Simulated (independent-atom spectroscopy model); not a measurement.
## Angle-resolved photoemission from 0.73 nm Al₂O₃ on GaAs

Simulated: angle-resolved photoelectron peak ratio of a uniform film on a substrate, with effective attenuation lengths from TPP-2M inelastic mean free paths (nominal band gaps) corrected for elastic scattering by the single-scattering albedo, Dirac-Hartree-Slater cross sections, magic-angle geometry in the dipole approximation. Angles are from the surface normal. Film Al₂O₃ (3.94 g/cm³) on GaAs (5.32 g/cm³), photon energy 9251.7 eV, peaks Al 1s (film) and As 2s (substrate).

Attenuation lengths: 12.7 nm for the film peak in the film, 12.7 nm for the substrate peak in the film and 11.0 nm in the substrate.

The ratio is R = R∞·[1 − exp(−d/(L_f cos θ))]/exp(−d/(L_s cos θ)), with L_f and L_s the first two lengths and R∞ = 1.249 the ratio of the bulk signals, which holds the third.

| emission angle (°) | film/substrate ratio |
| --- | --- |
| 0 | 0.0739 |
| 10 | 0.0751 |
| 20 | 0.0788 |
| 30 | 0.0857 |
| 40 | 0.0973 |
| 45 | 0.106 |
| 50 | 0.117 |
| 55 | 0.132 |
